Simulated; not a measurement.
AlB2 in space group P6/mmm (No. 191; Al on 1a, B on 2d), a = b = 2.998 Å, c = 3.264 Å, α = β = 90.00°, γ = 120.00°.

Relaxed with PBEsol.

### Question
Decompose the optical modes at the zone centre into irreducible representations, and say which are infrared and Raman allowed.

### Answer
Point group 6/mmm: Γ_opt = A2u + B1g + E1u + E2g. Infrared: A2u, E1u. Raman: E2g.

### Question
Assign frequencies (DFPT, the unnamed program at the PBEsol level (PAW)).

### Answer
E1u 298, A2u 426, B1g 498, E2g 982 cm⁻¹.

Subscripts of B labels follow the axes of the standard setting.

The PBEsol relaxation kept the symmetry of its start; of distortions, only those at the zone centre were tested. As this level gives no gap, phonon frequencies hold no LO–TO term and depend on the k-mesh and smearing (Fermi–Dirac, 0.1 eV here).

Potentials: the later of the program's two PAW sets.
